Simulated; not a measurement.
An input:

Input:
```yaml
crystal:
  lattice:
    - [5.2258959829, 0.0, 0.0]
    - [0.0, 5.2258959829, 0.0]
    - [0.0, 0.0, 5.2258959829]
  atoms:
    - { symbol: N, position: [0.0602316525, 0.0602316525, 0.0602316525] }
    - { symbol: N, position: [0.4397683475, 0.9397683475, 0.5602316525] }
    - { symbol: N, position: [0.5602316525, 0.4397683475, 0.9397683475] }
    - { symbol: N, position: [0.9397683475, 0.5602316525, 0.4397683475] }
    - { symbol: N, position: [0.9394602661, 0.9394602661, 0.9394602661] }
    - { symbol: N, position: [0.5605397339, 0.0605397339, 0.4394602661] }
    - { symbol: N, position: [0.4394602661, 0.5605397339, 0.0605397339] }
    - { symbol: N, position: [0.0605397339, 0.4394602661, 0.5605397339] }
kpoints:
  mp_grid: { grid: [6, 6, 6] }
basis: { xc_grid: 2 }
hamiltonian:
  xc: lda
  pseudopotentials: { kind: paw }
scf:
  occupations: { method: gaussian, width: 0.01 }
relax:
  f_tol: 0.01
  max_steps: 60
  cell: { stress_tol: 0.015 }
output: { eigenvalues: true }
```

Q: How many symmetry operations and irreducible k-points will the run report?

A: 12 operations, 24 of 216 k-points.

Q: With a cutoff of 420 eV, how many plane waves at Γ?

A: 2801.

It took around 19 core-seconds (rough) on shared server cores.

Space group P2_13 in this run, a slight distortion of the Pa-3 structure of α-N2. The LDA relaxation kept the symmetry of its start. The substance is a gas or liquid at ambient conditions; this is its low-temperature solid. A crystal of weakly bound molecules computed without a dispersion correction: the cell and the soft elastic constants depend strongly on that.

Potentials: the later of the program's two PAW sets.

The program is a plane-wave DFT code.
